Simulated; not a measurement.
Gd:
```
Gd
1.0
    3.54073     0.00000     0.00000
   -1.77037     3.06637     0.00000
    0.00000     0.00000     5.65879
Gd
2
Cartesian
  0.00000   2.04424   2.82939
  1.77037   1.02212   0.00000
```
Starting moments (μB, in the order of the atoms Gd Gd): 7.5 -7.5.

Relaxed with PBE+D3(BJ). Special points in fractions of this cell's reciprocal vectors: Γ (0.000, 0.000, 0.000); M (0.500, 0.000, 0.000); K (0.333, 0.333, 0.000); A (0.000, 0.000, 0.500); L (0.500, 0.000, 0.500); H (0.333, 0.333, 0.500).

Problem. List the band energies nearest the Fermi level at these points for PBE+D3(BJ) (plane waves, PAW).

Solution. In eV from the Fermi level; about four levels below and three above (degenerate sets whole), none deeper than 8.9 eV; points with the same levels are listed once.

```tsv
k	below	above
Γ ↑	-4.42 -4.42 -4.39 -2.05	0.53 0.59 0.68 0.68
M ↑	-4.39 -1.89 -1.22 -1.06	0.45 0.63 0.70
K ↑	-1.03 -0.59 -0.18 -0.14	0.62 0.64 0.66
A ↑	-4.42 -4.42 -4.39 -3.42 -2.71	0.22 0.53 0.71 0.71
L ↑	-4.39 -2.04 -1.75 -0.35	0.36 0.60 0.70
H ↑	-0.60 -0.52 -0.49 -0.23	0.24 0.68 0.73
```

Space group P6_3/mmc (hcp (Mg type)). Symmetry was held in the PBE+D3(BJ) relaxation, as lowered by the spin order. The final state is antiferromagnetic, chosen from 5 collinear starts compared on coarse meshes (ties went to the first, and starts can fall back to one state), not a proven ground state. Textbook magnetic order: ferromagnetic. Caveat: open 4f shells can settle in a state that is not the lowest. No Hubbard U is applied. The pairwise dispersion correction was not fitted to metals. Point labels and valley counts follow the cell and symmetry of the run, lower than the named group. Scalar-relativistic: spin–orbit coupling is off unless named, which matters more the heavier the elements.

Potentials: the later of the program's two PAW sets.
